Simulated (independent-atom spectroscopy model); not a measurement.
X-ray fluorescence of YbAl₃

Material: YbAl₃, density 5.333 g/cm³ (from a DFT-relaxed cell). Calculated with the Sherman equation for a thick sample under monochromatic light: primary fluorescence only, ideal detector. Only a fixed set of main lines is modelled (Kα, Kβ; from Sc Lℓ, Lη, Lα, Lβ1-4,6,15, Lγ1-3; from Gd Mα and Mβ, which are rough), and Siegbahn partners within 80 eV are merged at their weighted mean. Lines under 1 keV or 0.3 % are left out.

Conditions: 17.479 keV photons, incidence 60°, take-off 40° from the surface.

```tsv
energy (keV)	assignment	relative intensity	depth (μm)
1.522	Yb Mα1,2	2.9	1.1
6.545	Yb Lℓ	3.4	5.2
7.411	Yb Lα1,2	100.0	6.7
7.580	Yb Lη	1.7	7.0
8.313	Yb Lβ4	13.9	8.3
8.402	Yb Lβ1	76.9	8.5
8.456	Yb Lβ6	1.3	8.6
8.537	Yb Lβ3	19.4	8.7
8.757	Yb Lβ2,15	23.3	9.1
9.780	Yb Lγ1	9.6	5.9
10.121	Yb Lγ2,3	4.8	4.9
```

The depth is the 1/e sampling depth of each line in this geometry.

No peak is listed for Al: its lines are not excited, lie outside the range or fall under the cut.
